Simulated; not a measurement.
## TaC: from a starting cell to a relaxed one

The start is a generated cell, TaC placed in the FeSi structure type. A full variable-cell relaxation at zero pressure is run with PBE (plane waves to 420 eV, PAW, scalar-relativistic). The first steps use a coarse 5×5×5 k-mesh.

The start:
```
CELL_PARAMETERS angstrom
      4.39507     0.00000     0.00000
      0.00000     4.39507     0.00000
      0.00000     0.00000     4.39507
ATOMIC_POSITIONS crystal
  Ta 0.13652 0.13652 0.13652
  Ta 0.63652 0.36348 0.86348
  Ta 0.86348 0.63652 0.36348
  Ta 0.36348 0.86348 0.63652
  C  0.84240 0.84240 0.84240
  C  0.34240 0.65760 0.15760
  C  0.15760 0.34240 0.65760
  C  0.65760 0.15760 0.34240
```

Initial pressure: +30 GPa (positive: the cell is compressed)
Energy released: 1.14 eV/atom
Volume change: +5.6 %, from 10.61 to 11.21 Å³/atom
Band gap at the end: no gap (metallic)
Optimiser moves: 13

Relaxed structure:

```cif
data_C4Ta4
_chemical_formula_sum 'Ta4 C4'
_space_group_name_H-M_alt 'Fm-3m'
_space_group_IT_number 225
_space_group_name_Hall '-F 4 2 3'
_cell_length_a 4.47588
_cell_length_b 4.47588
_cell_length_c 4.47588
_cell_angle_alpha 90.000
_cell_angle_beta 90.000
_cell_angle_gamma 90.000
loop_
_atom_site_label
_atom_site_type_symbol
_atom_site_symmetry_multiplicity
_atom_site_Wyckoff_symbol
_atom_site_fract_x
_atom_site_fract_y
_atom_site_fract_z
_atom_site_occupancy
Ta1 Ta 4 a 0.00000 0.00000 0.00000 1
C1 C 4 b 0.50000 0.50000 0.50000 1
```
(The calculation used a cell of 2 atoms; values per cell refer to that cell.)

Final values are on a 18×18×18 k-mesh of the relaxed cell. No spin polarisation in the result. The relaxed primitive cell holds an odd number of electrons. A magnetic state may lie lower.

The run could not lose the symmetry of its start; a randomly shaken copy of 4 atoms returns to this structure.
